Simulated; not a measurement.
# Data sheet: CaSi₃Pt (DFT)

CaSi₃Pt:
Space group I4mm (No. 107); a = 4.227 Å, b = 4.227 Å, c = 9.838 Å, α = 90.00°, β = 90.00°, γ = 90.00°

| atom | site | symmetry | x | y | z |
|---|---|---|---|---|---|
| Ca | 2a | 4mm | 0.0000 | 0.0000 | 0.0019 |
| Si | 2a | 4mm | 0.0000 | 0.0000 | 0.4025 |
| Si | 4b | 2mm. | 0.0000 | 0.5000 | 0.2614 |
| Pt | 2a | 4mm | 0.0000 | 0.0000 | 0.6441 |
(The calculation used a cell of 5 atoms; values per cell refer to that cell.)

Space group I4mm (No. 107); conventional cell a = b = 4.2270 Å, c = 9.8383 Å, α = β = γ = 90.00°.

Method: r²SCAN in a plane-wave PAW code. Geometry: relaxed at this level of theory. Other levels are named where they apply.

Cell and energy:

```yaml
volume_per_atom: 17.58 Å³
density: 6.03 g/cm³
Formation energy from the elements (no fitted shifts): -0.68 eV/atom
```

Electronic structure:

```yaml
electronic_character: metallic (no gap)
Density of states at the Fermi level: 0.27 states/eV per atom (mean over ±0.08 eV)
```

The workflow started from a Materials Project entry (that database holds measured and hypothetical structures alike); the Crystallography Open Database copy checked does not list it. Whether it is the stable phase at ambient conditions was not checked. The r²SCAN relaxation kept the symmetry of its start; whether a distortion lowers the energy is not shown. No spin polarisation was allowed. The references are the lowest solids computed at this level, not always the standard phases. Spin–orbit coupling is left out wherever it is not named.

Potentials: the later of the program's two PAW sets.
